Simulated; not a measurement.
A plane-wave DFT run (scalar-relativistic PAW potentials unless the input names others): input and command.

```yaml
crystal:
  lattice:
    - [3.2547070449, 0.0, 0.0]
    - [0.0, 3.2547070449, 0.0]
    - [0.0, 0.0, 7.3953866773]
  atoms:
    - { symbol: Ta, position: [0.0, 0.0, 0.5] }
    - { symbol: Ta, position: [0.5, 0.5, 0.7829127273] }
    - { symbol: Ta, position: [0.5, 0.5, 0.2170872727] }
    - { symbol: Ta, position: [0.0, 0.0, 0.0] }
    - { symbol: O, position: [0.4308693542, 0.4308693542, 0.5] }
basis:
  ecutwfc: 420
kpoints:
  mp_grid: { grid: [14, 14, 8] }
hamiltonian:
  xc: pbe
scf:
  occupations: { method: gaussian, width: 0.15 }
  max_iter: 5
output:
  forces: true
  eigenvalues: true
  stress: true
```

```bash
dft run input.yaml --threads 2 --pin off --max-ram 5120MiB --backend cpu --events-out ev --progress --plain --runs-dir out
```

Abridged log:
```
Basis set: ecut = 420 eV, 1569 PW (Γ), exchange–correlation on 48×48×100 points (8 copies of the dense FFT grid, shifted against one another)
Bands: 35, of which v1, the nominal top of the filled ones, is band 29 counted from 1 (28 counted from 0)
Symmetry: 4 space group operations
k-points: 285 of 1568 (time reversal used)
SCF iter   1: F=—  HF=-40296.668047 eV  |F-HF|=—  |Δ(HF+E_count)|=         —  Δρ=1.08e-2  dr2=4.63e-1  ethr=1.77e-3  ⟨swp⟩=4.2  Hψ=38984  notcnv=0
SCF iter   2: F=—  HF=-40296.632826 eV  |F-HF|=—  |Δ(HF+E_count)|=   3.52e-2  Δρ=4.64e-3  dr2=6.20e-2  ethr=7.97e-4  ⟨swp⟩=1.0  Hψ=12257  notcnv=0  defer=2
SCF iter   3: F=—  HF=-40296.625082 eV  |F-HF|=—  |Δ(HF+E_count)|=   7.74e-3  Δρ=2.22e-3  dr2=1.35e-2  ethr=1.07e-4  ⟨swp⟩=6.3  Hψ=57114  notcnv=0
SCF iter   4: F=—  HF=-40296.622722 eV  |F-HF|=—  |Δ(HF+E_count)|=   2.36e-3  Δρ=8.34e-4  dr2=6.77e-4  ethr=2.32e-5  ⟨swp⟩=5.1  Hψ=56940  notcnv=0
SCF iter   5: F=—  HF=-40296.622550 eV  |F-HF|=—  |Δ(HF+E_count)|=   1.72e-4  Δρ=2.59e-4  dr2=3.07e-5  ethr=1.17e-6  ⟨swp⟩=3.7  Hψ=43438  notcnv=0
```

Task: Find the fault.

Result: The fault is too few SCF iterations (scf.max_iter: not typed → 5, the first being the value of the sound run). Setting it back cures it. The log, from which this was withheld above, says: «Error: did not converge after 5 iterations: dr2 = 3.07e-5 (threshold 1.00e-7), under the density mixer `msr1`, which `scf.mixing.algorithm: auto` chose by the deck's other keys (type `scf.mixing.algorithm: msr1` to keep it); raise `scf.max_iter`, which need not help a stalled SCF, or adjust the mixing (`scf.mixing`) or, under a smearing, its width (`scf.occupations.width` …» The run stopped without converging. A reference run from the same start on usual settings converged with pressure 2.94 GPa, largest force 1.927 eV/Å, no gap on the mesh.

Time: 66 s on 2 threads of Intel(R) Xeon(R) Processor @ 2.50GHz (Skylake/Cascade Lake) (shared host), peak memory 0.75 GiB.